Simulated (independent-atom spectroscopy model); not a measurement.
**Eu₂Si₃Pd: photoelectron survey**

Material: Eu₂Si₃Pd, density 6.289 g/cm³ (from a cell in the Crystallography Open Database). Simulated survey. Each area is atoms × Dirac-Hartree-Slater cross section × dipole angular factor (unpolarised light) × TPP-2M mean free path, with flat transmission and tabulated elemental binding energies, so there are no chemical shifts. The TPP-2M gap parameter is set to 0, which shortens the paths if the solid is an insulator. At this photon energy non-dipole terms are ignored and TPP-2M is extrapolated. Listed are full shells bound by more than 14 eV, with kinetic energy above 150 eV and area above 1 % of the strongest (a doublet is listed only if both partners pass the cuts on binding and kinetic energy, and then whole if its stronger partner passes 1 %); Auger lines and the 2s levels of N, O and F are left out, and shallow levels are bands in real solids.

Conditions: photon energy 5414.7 eV, 45° between source and analyser.

```
binding energy (eV)  assignment  relative intensity
               22.0       Eu 5p                 5.8
               32.0       Eu 5s                 2.4
               50.9    Pd 4p3/2                 3.3
               55.7    Pd 4p1/2                 1.8
               87.1       Pd 4s                 2.4
               99.2    Si 2p3/2                 1.1
               99.8    Si 2p1/2                0.55
              127.7    Eu 4d5/2                17.6
              133.0    Eu 4d3/2                12.7
              149.7       Si 2s                 5.2
              257.0    Eu 4p3/2                26.5
              284.0    Eu 4p1/2                14.9
              335.2    Pd 3d5/2                 6.7
              340.5    Pd 3d3/2                 4.7
              360.0       Eu 4s                13.2
              532.3    Pd 3p3/2                19.2
              559.9    Pd 3p1/2                10.7
              671.6       Pd 3s                11.4
             1127.5    Eu 3d5/2                82.9
             1158.6    Eu 3d3/2                59.5
             1481.0    Eu 3p3/2               100.0
             1614.0    Eu 3p1/2                53.8
             1800.0       Eu 3s                39.8
             1839.0       Si 1s                61.5
             3173.0    Pd 2p3/2                72.6
             3330.0    Pd 2p1/2                38.4
             3604.0       Pd 2s                25.6
```

Task: How do the shares of the listed intensity compare with the atomic fractions?

Result: Eu: 61.8 % of the intensity, 33.3 % of the atoms; Pd: 28.4 % of the intensity, 16.7 % of the atoms; Si: 9.8 % of the intensity, 50.0 % of the atoms. Subshell cross sections and mean free paths differ from peak to peak.
